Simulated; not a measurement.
## LaBe₂Si₂, settings compared

Launch command:

```bash
dft run input.yaml --threads 1 --pin off --max-ram 2560MiB --backend cpu --events-out ev --progress --plain --runs-dir out
```

Input:

```yaml
crystal:
  lattice:
    - [0.0, 3.90893, 0.0]
    - [3.90893, 0.0, 0.0]
    - [1.954465, 1.954465, -5.041037]
  atoms:
    - { symbol: Be, position: [0.75, 0.25, 0.5] }
    - { symbol: Be, position: [0.25, 0.75, 0.5] }
    - { symbol: Si, position: [0.381, 0.381, 0.238] }
    - { symbol: Si, position: [0.619, 0.619, 0.762] }
    - { symbol: La, position: [0.0, 0.0, 0.0] }
  symmetry: { tolerance: 0.0003 }
kpoints:
  mp_grid: { grid: [5, 5, 5], shift: [0, 0, 0] }
magnetization:
  spin_polarized: false
scf:
  occupations: { method: fermi_dirac }
hamiltonian:
  pseudopotentials: { kind: paw }
  xc: pbe
basis:
  ecutwfc: 420
output:
  forces: true
  stress: true
  eigenvalues: true
```

Origin of the cell: a known structure type with other elements, at an estimated volume, so it need not be a known compound.

The smearing width isn't typed, so it takes its default of 0.1 eV.

Output of this run (shortened):

```
Pseudopotentials: kind: paw
Pseudopotential: Be, paw, valence charge 2, recommended cutoff 420 eV (normal), Be.paw
Pseudopotential: Si, paw, valence charge 4, recommended cutoff 420 eV (normal), Si.paw
Pseudopotential: La, paw, valence charge 11, recommended cutoff 420 eV (normal), La.paw
Functional definition: PBE
  exchange = pbe_x(kappa = kappa, mu = beta*pi^2/3)
  correlation = pbe_c(beta = beta)
Crystal: 5 atoms, lattice volume = 77.026 Å³
Basis set: ecut = 420 eV, 1541 PW (Γ), exchange–correlation on 54×54×80 points (8 copies of the dense FFT grid, shifted against one another)
Bands: 17, of which v1, the nominal top of the filled ones, is band 12 counted from 1 (11 counted from 0)
Symmetry: 16 space group operations
Space group: I4/mmm (ITA 139), of the structure as read, at distance tolerance 1.3e-3 Å
[… 7 lines left out …]
Initial density: superposition of atomic densities (neutral atoms: chi_scale 0, normalization atom), corrected by the library's trained network
Functional: x = pbe(κ = 0.804, μ = 0.219515), c = pbe(β = 0.066725)
SCF iter   1: F=—  HF=-7708.876776 eV  Δρ=1.94e-3  dr2=5.41e-3
SCF iter   2: F=—  HF=-7708.876109 eV  Δρ=1.03e-3  dr2=8.05e-4
SCF iter   3: F=—  HF=-7708.876068 eV  Δρ=2.87e-4  dr2=9.28e-5
SCF iter   4: F=—  HF=-7708.876039 eV  Δρ=7.49e-5  dr2=6.39e-6
SCF iter   5: F=-7708.876039 eV  HF=-7708.876039 eV  Δρ=1.08e-5  dr2=7.75e-8
SCF iter   6: F=-7708.876039 eV  HF=-7708.876039 eV  Δρ=2.61e-6  dr2=1.06e-8
SCF 1 converged in 6 iterations: F = -7708.876039 eV  dr2 = 1.06e-8
SCF converged after 6 iterations
Free energy (F): -7708.876039 eV
Harris-Foulkes:  -7708.876039 eV  (|F-HF|=7.40e-9)
Internal energy: -7708.826564 eV  (E = F + TS)
E sigma→0 (E₀):  -7708.851301 eV
Entropy (-TS):   -0.049474 eV (-9.895 meV/atom)
Fermi energy:    10.926931 eV
--- Per-component energies (eV) ---
  E_band       = 23.643661
  E_kinetic    = 318.248115
  E_local      = -342.813084  (includes V_loc(G=0)·N_el)
  E_nonlocal   = 156.908791
  E_hartree    = 124.533624
  E_xc         = -291.790517
  E_vxc        = -286.221268  (∫ρ·V_xc dr)
  E_paw        = -6561.442046  (= ΣΔE_a)
  E_vpaw       = -71.547536  (= ΣTr[D̂ρ^β])
  E_aug_tail   = 0.000011  (compensation charges beyond the density's cutoff)
  E_ewald      = -1112.471458
  E_smearing   = -0.049474  (= −TS)
  Σ components = -7708.876039   (vs F -7708.876039, Δ=0.00e0)
--- Forces (eV/Å), atoms counted from 1 ---
  atom   1  Be     0.000000     0.000000    -0.000000
  atom   2  Be     0.000000     0.000000     0.000000
  atom   3  Si     0.000000     0.000000    -1.208403
  atom   4  Si     0.000000     0.000000     1.208403
  atom   5  La    -0.000000     0.000000     0.000000
  max |Σ_I F_I| component: 0.0 eV/Å
--- Stress (GPa, compression-positive) ---
        7.294000       0.000000       0.000000
        0.000000       7.294000       0.000000
        0.000000       0.000000       0.949893
  P = ⅓ Tr σ = 5.1793 GPa (51.793 kbar)
```

The same input was run again with these changes:

1. `kpoints.mp_grid.shift` [0, 0, 0] → [0.5, 0.5, 0.5]
2. `hamiltonian.xc` pbe → revpbe
3. `basis.ecutwfc` 420 → "550 eV"; `scf.initial_density.chi_scale` default → 0.0; `hamiltonian.xc` pbe → r2scan
4. `kpoints.mp_grid.grid` [5, 5, 5] → [5, 4, 6]; `scf.max_iter` default → 75

```csv
run,end,SCF iterations,P (GPa),max force component (eV/Å),moment (μB),ΔE(σ→0) (meV/atom)
base,converged,6,5.18,1.208,–,0
1,converged,6,5.19,1.264,–,1.11
2,converged,6,6.74,1.196,–,–
3,converged,8,5.89,1.213,–,–
4,converged,6,5.16,1.230,–,8.87
```

Energies are compared only where functional, datasets, charge and starting cell are the same.

Not properties of the system: run 4 (a mesh that breaks the symmetry).

Caveats of the base run: no moments, though an odd count or open d shells may carry them; no spin-orbit coupling, though heavy elements are present; the k mesh is coarse if the cell is a metal.

Run 1: the k mesh keeps only part of the crystal's symmetry.
Run 2: forces of this functional can be a tenth off on datasets made under PBE.
Run 4: the k mesh keeps only part of the crystal's symmetry.

Time of the base run: 1.7 s on 1 thread of Intel(R) Xeon(R) Platinum 8375C CPU @ 2.90GHz (Ice Lake) (shared host), peak memory 0.41 GiB, from the program's own first density.
